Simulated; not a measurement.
A starting guess for MoPt₂:

```xyz
3
Lattice="-1.6928 1.6928 4.1431 1.6928 -1.6928 4.1431 1.6928 1.6928 -4.1431" Properties=species:S:1:pos:R:3 pbc="T T T"
Mo     0.0000     0.0000     0.0000
Pt     0.0000     0.0000     2.7784
Pt     0.0000     0.0000     5.5079
```

What pressure and largest force component does DFT-PBE with PAW potentials find here?

-0.9 GPa and 0.20 eV/Å.

Cell and atoms are relaxed under the start's symmetry. What changes?

The volume shrinks by 0.5 % and the energy changes by -1 meV/atom; space group I4/mmm. Structure at the end of this first relaxation, on a 14×14×14 k-mesh:
```xyz
3
Lattice="-1.6861 1.6861 4.1566 1.6861 -1.6861 4.1566 1.6861 1.6861 -4.1566" Properties=species:S:1:pos:R:3 pbc="T T T"
Mo     0.0000     0.0000     0.0000
Pt     0.0000     0.0000     2.7789
Pt     0.0000     0.0000     5.5344
```

The cell is a constructed one: a structure type filled with these elements; neither database checked (COD, Materials Project) lists it. COD files the formula under space group No. 71, so this cell is another polymorph or a model. Whether it is the stable phase at ambient conditions was not checked. The cell was relaxed with PBE under the symmetry of its start; its stability against distortions is not shown here. The run is not spin-polarised. Scalar-relativistic: spin–orbit coupling is off unless named, which matters more the heavier the elements.

Potentials: the earlier of the program's two PAW sets.
